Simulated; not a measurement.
Relaxed-ion elastic tensor of NbC (rock salt, Fm-3m) in GPa (Voigt order), the unnamed program at the r²SCAN level (PAW); density 7.74 g/cm³, 11.25 Å³ per atom.

```
674  130  130  0.0  0.0  0.0
130  674  130  0.0  0.0  0.0
130  130  674  0.0  0.0  0.0
0.0  0.0  0.0  182  0.0  0.0
0.0  0.0  0.0  0.0  182  0.0
0.0  0.0  0.0  0.0  0.0  182
```

Task: Is the crystal mechanically stable?

Result: Yes: the smallest eigenvalue of C is 182 GPa.

Task: Work out the Voigt, Reuss and Hill averages.

Result: K_V = 311, K_R = 311, K_H = 311; G_V = 218, G_R = 210, G_H = 214 GPa.

Task: Give Young's modulus, Poisson's ratio, Pugh's ratio and the universal anisotropy index.

Result: E = 9KG/(3K + G) = 522 GPa; ν = 0.22; K/G = 1.45 (brittle by the Pugh limit of 1.75); A_U = 5G_V/G_R + K_V/K_R − 6 = 0.20.

Task: Estimate the sound speeds and the Debye temperature.

Result: v_l = √((K + 4G/3)/ρ) = 8780 m/s, v_t = √(G/ρ) = 5260 m/s, mean 5820 m/s; Θ = (h/k)(3n/4πV)^(1/3) v_m = 773 K.

Task: Give the Zener ratio and Young's modulus along [100], [110] and [111].

Result: A = 2C44/(C11 − C12) = 0.67; 1/E = S11 − 2(S11 − S12 − S44/2)Γ with Γ = 0, 1/4, 1/3 gives 632, 491, 457 GPa.

Task: Solve the Christoffel equation for the three sound speeds along [100], [110], [111].

Result: Eigenvalues of C_ijkl n_j n_l equal ρv². In km/s, slowest first: [100] 4.85, 4.85, 9.33; [110] 4.85, 5.93, 8.69; [111] 5.59, 5.59, 8.46.

Symmetry was held in the r²SCAN relaxation; of distortions, only those at the zone centre were tested. No spin polarisation was allowed. As this level gives no gap, shear constants depend on the k-mesh and smearing (Fermi–Dirac, 0.1 eV here).

Potentials: the later of the program's two PAW sets.
